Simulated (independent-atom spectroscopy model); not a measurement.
## X-ray reflectivity of SnO₂ / Co / TiSi₂ / NbN / MgO

Simulated: specular X-ray reflectivity by Parratt recursion with Névot-Croce roughness and Henke factors; no beam divergence or background; θ is the grazing angle of incidence, not 2θ. Photon energy 8047.8 eV; layers from the top.

```csv
layer,density (g/cm³),thickness (nm),roughness of its top (nm)
SnO₂,6.02,5.92,0.75
Co,8.55,26.1,0.46
TiSi₂,3.66,20.6,0.26
NbN,7.63,15.9,0.74
MgO,3.58,substrate,0.16
```

| θ (°) | log₁₀ R |
| --- | --- |
| 0.06 | -0.01 |
| 0.07 | -0.02 |
| 0.08 | -0.02 |
| 0.09 | -0.02 |
| 0.1 | -0.02 |
| 0.11 | -0.03 |
| 0.12 | -0.03 |
| 0.13 | -0.03 |
| 0.14 | -0.03 |
| 0.15 | -0.04 |
| 0.16 | -0.04 |
| 0.17 | -0.04 |
| 0.18 | -0.05 |
| 0.19 | -0.05 |
| 0.2 | -0.06 |
| 0.21 | -0.06 |
| 0.22 | -0.06 |
| 0.23 | -0.07 |
| 0.24 | -0.08 |
| 0.25 | -0.08 |
| 0.26 | -0.09 |
| 0.27 | -0.10 |
| 0.28 | -0.10 |
| 0.29 | -0.11 |
| 0.3 | -0.13 |
| 0.31 | -0.14 |
| 0.32 | -0.16 |
| 0.33 | -0.18 |
| 0.34 | -0.21 |
| 0.35 | -0.24 |
| 0.36 | -0.29 |
| 0.37 | -0.36 |
| 0.38 | -0.44 |
| 0.39 | -0.58 |
| 0.4 | -0.79 |
| 0.41 | -1.00 |
| 0.42 | -1.08 |
| 0.43 | -1.13 |
| 0.44 | -1.31 |
| 0.45 | -1.56 |
| 0.46 | -1.81 |
| 0.47 | -2.18 |
| 0.48 | -2.47 |
| 0.49 | -2.20 |
| 0.5 | -2.09 |
| 0.51 | -2.27 |
| 0.52 | -2.54 |
| 0.53 | -2.34 |
| 0.54 | -2.16 |
| 0.55 | -2.28 |
| 0.56 | -2.94 |
| 0.57 | -3.09 |
| 0.58 | -2.21 |
| 0.59 | -1.91 |
| 0.6 | -1.86 |
| 0.61 | -1.99 |
| 0.62 | -2.28 |
| 0.63 | -2.58 |
| 0.64 | -2.62 |
| 0.65 | -2.60 |

The reflectivity stays below one half from 0.37° on. Away from its ends the grid shows 3 minima deeper than 0.02 in log₁₀ R, and log₁₀ R is -2.6 at 0.65°.
